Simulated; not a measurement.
C in space group R-3m (No. 166; C on 6c, C on 6c) under volume change, PBE+D3(BJ) (plane waves, PAW), shape and atoms relaxed at each volume.

```
V (Å³/atom)  E − E(relaxed) (meV/atom)  P (GPa)
-----------  -------------------------  -------
8.330                              9.7     4.47
8.605                              3.8     2.50
8.879                              0.8     1.03
9.154                              0.0     0.01
9.429                              0.7    -0.72
9.703                              2.3    -1.18
9.978                              4.6    -1.42
```

Task: What does a third-order Birch–Murnaghan fit give for V₀, B₀ and B′?

Result: V₀ = 9.15 Å³/atom, B₀ = 28.7 GPa, B′ = 11.5.

The first step of the workflow began from a Materials Project structure, measured or hypothetical; the Crystallography Open Database files this formula in space group No. 166, but the cells were not matched. It is not the phase usual at ambient conditions (space group No. 194, 227). The PBE+D3(BJ) relaxation kept the symmetry of its start; its stability against distortions is not shown here.

Potentials: the later of the program's two PAW sets.
